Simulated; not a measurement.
Geometry optimisation: input, command and trajectory.

```yaml
crystal:
  lattice:
    - [2.63670192, -4.56690166, 0.0]
    - [2.63670192, 4.56690166, 0.0]
    - [0.0, 0.0, 8.43744614]
  atoms:
    - { symbol: Co, position: [0.3325459186, 0.6715669765, 0.1250921767], spin: 3.0 }
    - { symbol: Co, position: [0.3325356878, 0.6711285077, 0.6280297182], spin: 3.0 }
    - { symbol: Co, position: [0.837723286, 0.6696533409, 0.1247016058], spin: 3.0 }
    - { symbol: Co, position: [0.8303169988, 0.6745219166, 0.6255788166], spin: 3.0 }
    - { symbol: Co, position: [0.667833062, 0.3399408011, 0.8785343654], spin: 3.0 }
    - { symbol: Co, position: [0.1747567141, 0.3395882452, 0.3756330775], spin: 3.0 }
    - { symbol: Co, position: [0.1669929428, 0.3419268639, 0.879931041], spin: 3.0 }
    - { symbol: Co, position: [0.1613876917, 0.8331522701, 0.3773323182], spin: 3.0 }
    - { symbol: Ir, position: [0.3265288175, 0.1624764825, 0.129062991] }
    - { symbol: Ir, position: [0.3388220467, 0.1685883064, 0.6259637497] }
    - { symbol: Ir, position: [0.8292537127, 0.1728224661, 0.1205928777] }
    - { symbol: Ir, position: [0.8277432165, 0.1697554064, 0.6231448733] }
    - { symbol: Ir, position: [0.6677303313, 0.3373429575, 0.3689595308] }
    - { symbol: Ir, position: [0.6693119681, 0.8279434456, 0.3728805043] }
    - { symbol: Ir, position: [0.6615762673, 0.8244846223, 0.8761960747] }
    - { symbol: Ir, position: [0.1715692803, 0.8376952998, 0.8766002005] }
  symmetry: { detect: false }
basis:
  ecutwfc: 420
kpoints:
  mp_grid: { grid: [3, 3, 2], shift: [0.0, 0.0, 0.5] }
hamiltonian:
  xc: pbe
scf:
  occupations: { method: gaussian, width: 0.1 }
  lower_state_search: "off"
output:
  forces: true
  stress: true
  eigenvalues: true
  populations: true
magnetization:
  spin_polarized: true
relax:
  adjacent_minimum: "off"
  f_tol: 0.04
  max_steps: 50
  cell: { stress_tol: 0.3 }
```

```bash
dft run input.yaml --threads 4 --pin off --max-ram 9216MiB --backend cpu --events-out ev --progress --plain --runs-dir out
```

Level of theory: DFT PBE, scalar-relativistic, plane waves, PAW.

Of 5 frames 5 are shown, positions in Å and forces in eV/Å; the SCF threshold varies from step to step. Steps run on the plane waves of an earlier cell, with a Pulay correction in the pressure. The basis is chosen afresh for the last frame, the zero of the energies, and at times for earlier ones too; energy and pressure can step there, also at an unchanged geometry. Where two frames share a geometry here, they differ by under 2 meV/atom and 0.3 GPa.

```xyz
16
Lattice="2.6367 -4.5669 0.0000 2.6367 4.5669 0.0000 0.0000 0.0000 8.4374" Properties=species:S:1:pos:R:3:forces:R:3 pbc="T T T" step=1 free_energy_over_end_meV_per_atom=21.52 pressure_GPa=4.94
Co    2.6475    1.5483    1.0555   -0.4176   -0.1542    0.3146
Co    2.6464    1.5463    5.2990   -0.4591   -0.1602   -0.4415
Co    3.9745   -0.7676    1.0522   -0.0802   -0.0672   -0.1186
Co    3.9678   -0.7115    5.2783   -0.0154   -0.5630    0.0719
Co    2.6572   -1.4975    7.4126    0.1810    0.1459   -0.3178
Co    1.3562    0.7528    3.1694   -0.2361    0.4045    0.0382
Co    1.3419    0.7989    7.4244    0.0387   -0.0752   -0.4559
Co    2.6223    3.0679    3.1837   -0.1679   -0.3674    0.0034
Ir    1.2894   -0.7492    1.0890   -0.0447    0.8086   -0.5060
Ir    1.3379   -0.7774    5.2815   -0.3531    1.2726    0.1041
Ir    2.6422   -2.9979    1.0175    0.6291   -0.8956    0.1440
Ir    2.6301   -3.0050    5.2578    0.9739   -0.8656    0.4672
Ir    2.6501   -1.5088    3.1131    0.7328    0.1597    0.9275
Ir    3.9478    0.7245    3.1462   -0.0450    0.4030    0.1385
Ir    3.9183    0.7440    7.3929    0.1558   -0.1149   -0.1627
Ir    2.6611    3.0421    7.3963   -0.8921    0.0691   -0.2071
16
Lattice="2.6625 -4.6603 -0.0014 2.5988 4.6235 0.0026 0.0019 0.0037 8.4985" Properties=species:S:1:pos:R:3:forces:R:3 pbc="T T T" step=2 free_energy_over_end_meV_per_atom=2.86 pressure_GPa=-1.94
Co    2.6209    1.5594    1.0715   -0.0426   -0.0515    0.1714
Co    2.6324    1.5522    5.3077   -0.1220    0.0206   -0.1502
Co    3.9610   -0.8100    1.0601   -0.0479    0.0579   -0.0278
Co    3.9611   -0.7792    5.3198   -0.0241   -0.1934    0.0349
Co    2.6464   -1.5456    7.4514   -0.0988   -0.0332   -0.1074
Co    1.3387    0.7788    3.1920   -0.0076    0.1850   -0.0006
Co    1.3322    0.7913    7.4511    0.0727   -0.0176   -0.0984
Co    2.5997    3.0988    3.2028    0.0630   -0.2189   -0.0250
Ir    1.3009   -0.7379    1.0713    0.3275   -0.1837   -0.0785
Ir    1.3236   -0.7381    5.3269    0.1965   -0.1418   -0.0364
Ir    2.6920   -3.1019    1.0321   -0.1418    0.1754    0.2804
Ir    2.6952   -3.1122    5.3330   -0.0381    0.3227   -0.0887
Ir    2.6936   -1.5282    3.1928   -0.2716   -0.3356   -0.0350
Ir    3.9441    0.7350    3.1861    0.0322    0.3020   -0.0184
Ir    3.8982    0.7207    7.4360    0.0602    0.2479    0.1004
Ir    2.5671    3.0653    7.4333    0.0424   -0.1357    0.0794
16
Lattice="2.6579 -4.6499 -0.0007 2.5951 4.6137 -0.0003 -0.0016 0.0004 8.4759" Properties=species:S:1:pos:R:3:forces:R:3 pbc="T T T" step=3 free_energy_over_end_meV_per_atom=0.61 pressure_GPa=-0.33
Co    2.6135    1.5523    1.0749   -0.0362   -0.0250    0.1201
Co    2.6209    1.5458    5.2854   -0.0946    0.0295   -0.0943
Co    3.9566   -0.8050    1.0554   -0.0246    0.0349   -0.0046
Co    3.9543   -0.7861    5.3051   -0.0038   -0.1103    0.0289
Co    2.6381   -1.5452    7.4260   -0.0279    0.0014   -0.0558
Co    1.3266    0.7809    3.1825    0.0306    0.1077   -0.0033
Co    1.3313    0.7862    7.4262    0.0175   -0.0116   -0.0515
Co    2.5953    3.0837    3.1889    0.0097   -0.1374   -0.0261
Ir    1.3145   -0.7424    1.0614    0.1145   -0.0362   -0.0440
Ir    1.3236   -0.7404    5.3106    0.0607   -0.0352    0.0000
Ir    2.6859   -3.0934    1.0412   -0.0378    0.0436    0.0898
Ir    2.6872   -3.0964    5.3167    0.0056    0.1046    0.0070
Ir    2.6789   -1.5339    3.1836   -0.0502   -0.0978   -0.0288
Ir    3.9295    0.7396    3.1788   -0.0004    0.0946   -0.0175
Ir    3.8959    0.7279    7.4185    0.0201    0.0870    0.0347
Ir    2.5605    3.0517    7.4140    0.0169   -0.0499    0.0455
16
Lattice="2.6563 -4.6457 -0.0002 2.5982 4.6122 -0.0006 -0.0013 -0.0004 8.4670" Properties=species:S:1:pos:R:3:forces:R:3 pbc="T T T" step=4 free_energy_over_end_meV_per_atom=0.13 pressure_GPa=0.00
Co    2.6098    1.5497    1.0869    0.0086    0.0063    0.0098
Co    2.6099    1.5489    5.2709    0.0055    0.0082   -0.0090
Co    3.9591   -0.7963    1.0546   -0.0053   -0.0084   -0.0049
Co    3.9578   -0.7957    5.3033   -0.0009   -0.0080    0.0030
Co    2.6390   -1.5410    7.4129    0.0043    0.0083   -0.0012
Co    1.3274    0.7896    3.1794   -0.0004    0.0062   -0.0026
Co    1.3335    0.7856    7.4128   -0.0037   -0.0042   -0.0008
Co    2.6008    3.0680    3.1799   -0.0063   -0.0060   -0.0078
Ir    1.3249   -0.7413    1.0556   -0.0104    0.0086   -0.0046
Ir    1.3245   -0.7414    5.3029   -0.0085    0.0112    0.0047
Ir    2.6838   -3.0893    1.0451    0.0023   -0.0035    0.0033
Ir    2.6838   -3.0885    5.3129   -0.0025   -0.0114    0.0075
Ir    2.6801   -1.5350    3.1786   -0.0004   -0.0064    0.0052
Ir    3.9294    0.7428    3.1791    0.0205   -0.0011   -0.0060
Ir    3.8990    0.7367    7.4127   -0.0057   -0.0048   -0.0071
Ir    2.5643    3.0478    7.4112    0.0033    0.0048    0.0106
16
Lattice="2.6563 -4.6457 -0.0002 2.5982 4.6122 -0.0006 -0.0013 -0.0004 8.4670" Properties=species:S:1:pos:R:3:forces:R:3 pbc="T T T" step=5 free_energy_over_end_meV_per_atom=0.00 pressure_GPa=0.00
Co    2.6098    1.5497    1.0869    0.0085    0.0062    0.0100
Co    2.6099    1.5489    5.2709    0.0053    0.0083   -0.0092
Co    3.9591   -0.7963    1.0546   -0.0053   -0.0083   -0.0049
Co    3.9578   -0.7957    5.3033   -0.0009   -0.0082    0.0031
Co    2.6390   -1.5410    7.4129    0.0043    0.0083   -0.0013
Co    1.3274    0.7896    3.1794   -0.0004    0.0064   -0.0026
Co    1.3335    0.7856    7.4128   -0.0038   -0.0042   -0.0009
Co    2.6008    3.0680    3.1799   -0.0064   -0.0062   -0.0078
Ir    1.3249   -0.7413    1.0556   -0.0103    0.0087   -0.0046
Ir    1.3245   -0.7414    5.3029   -0.0084    0.0112    0.0048
Ir    2.6838   -3.0893    1.0451    0.0023   -0.0035    0.0033
Ir    2.6838   -3.0885    5.3129   -0.0024   -0.0113    0.0074
Ir    2.6801   -1.5350    3.1786   -0.0004   -0.0065    0.0051
Ir    3.9294    0.7428    3.1791    0.0204   -0.0011   -0.0061
Ir    3.8990    0.7367    7.4127   -0.0057   -0.0049   -0.0071
Ir    2.5643    3.0478    7.4112    0.0032    0.0048    0.0106
```

The run took 2.2 min on 4 threads of Intel(R) Xeon(R) Platinum 8488C (Sapphire Rapids) (shared host), peak memory 1.3 GiB.

The k mesh is coarse. Spin-orbit coupling is left out, which matters for the bands of heavy elements.